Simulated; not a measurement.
A generated cell, not matched to a known phase here, of GaB₃As₂: P3m1 (No. 156), hP6; a = b = 3.3336 Å, c = 8.6091 Å, α = β = 90.00°, γ = 120.00°; As 1a (0.000, 0.000, 0.754); Ga 1b (0.333, 0.667, 0.435); As 1c (0.667, 0.333, 0.078); B 1a (0.000, 0.000, 0.996); B 1b (0.333, 0.667, 0.677); B 1c (0.667, 0.333, 0.311). These are PBEsol (plane waves to 420 eV, PAW, scalar-relativistic) values and carry that method's errors. Element references, the lowest calculated here: As (R-3m), Ga (Cmce), B (R-3m).

Total energies (eV/atom, σ → 0; comparable only within this code, potentials and settings):

```csv
phase,E (eV/atom)
GaB3As2 (P3m1),-2304.266
As (R-3m),-4813.025
Ga (Cmce),-3743.203
B (R-3m),-152.668
B6As (R-3m),-818.604
GaAs (F-43m),-4278.429
```

### Question
What is the formation energy of this P3m1 form of GaB3As2 from the elements?

### Answer
E_f = -2304.266 − [1 × (-3743.203) + 3 × (-152.668) + 2 × (-4813.025)] / 6 = 0.28 eV/atom (1.7 eV per formula unit).

### Question
How does this cell stand against the other phases calculated?

### Answer
It lies 0.48 eV/atom above their hull: GaB3As2 → 0.5 As + 0.5 B6As + GaAs (B6As R-3m, As R-3m, GaAs F-43m) releases that much. A lower structure of this composition may exist.

Hull of the energies calculated here, no anion corrections, zero temperature, no zero-point energy; an uncalculated phase could lie lower. Values are rounded to 0.01 eV/atom. Not shown to be the ambient phase of their composition (a lower form may be missing, and a cell relaxed within its start's symmetry can be a saddle point): GaB3As2 (P3m1). The compounds carry no spin polarisation.
